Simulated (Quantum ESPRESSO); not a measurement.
Field gradients of KHF2 from a PBE PAW density (pw.x of a modified build of Quantum ESPRESSO, JTH datasets) with the all-electron reconstruction of Petrilli and co-workers. The input of pw.x:

```
&CONTROL
  calculation = 'scf'
  prefix = 'x'
  pseudo_dir = './pseudo'
  outdir = './out'
  tprnfor = .true.
/
&SYSTEM
  ibrav = 0
  nat = 8
  ntyp = 3
  ecutwfc = 60
  ecutrho = 240
  occupations = 'fixed'
  nbnd = 28
/
&ELECTRONS
  conv_thr = 1e-11
/
ATOMIC_SPECIES
K 39.098 K.GGA_PBE-JTH.UPF
H 1.008 H.GGA_PBE-JTH.UPF
F 18.998 F.GGA_PBE-JTH.UPF
CELL_PARAMETERS angstrom
   -2.799455000000     2.799455000000     3.352835000000
    2.799455000000    -2.799455000000     3.352835000000
    2.799455000000     2.799455000000    -3.352835000000
ATOMIC_POSITIONS crystal
K      0.750000000000     0.750000000000     0.000000000000
K      0.250000000000     0.250000000000     0.000000000000
H      0.500000000000     0.000000000000     0.500000000000
H      0.000000000000     0.500000000000     0.500000000000
F      0.355940000000     0.855940000000     0.211880000000
F      0.644060000000     0.144060000000     0.788120000000
F      0.855940000000     0.644060000000     0.500000000000
F      0.144060000000     0.355940000000     0.500000000000
K_POINTS automatic
6 6 6 0 0 0
```
The cell comes from the Materials Project (a computed structure). It is KHF2 in I4/mcm; whether this form has been observed was not checked. Stability against distortions was not tested. Forces on the atoms reach 0.11 eV/Å at this level.

Vzz is the sum of three terms, each taken along its main axis: the smooth valence density, the ions (nucleus and frozen core) with the augmentation charges of all other spheres, and the all-electron minus smooth density in the atom's own sphere. The split hangs on the datasets.  Cores are frozen. Against all-electron runs on small test molecules, this scheme's |Vzz| missed by −3 to +1 % on H, −6 to +4 % (−29 % in KF) on F.

| site | smooth valence density | ions and other spheres | own sphere | Vzz (a.u.) |
|---|---|---|---|---|
| H (atoms 3, 4) | -2.166 | 2.257 | [?] | [?] |
| F (atoms 5, 6, 7, 8) | -0.040 | 0.222 | [?] | [?] |

**Question.** Complete the blanks.

**Answer.** 
- H (atoms 3, 4), own sphere: -0.007
- H (atoms 3, 4), Vzz (a.u.): 0.084
- F (atoms 5, 6, 7, 8), own sphere: 0.848
- F (atoms 5, 6, 7, 8), Vzz (a.u.): 1.030
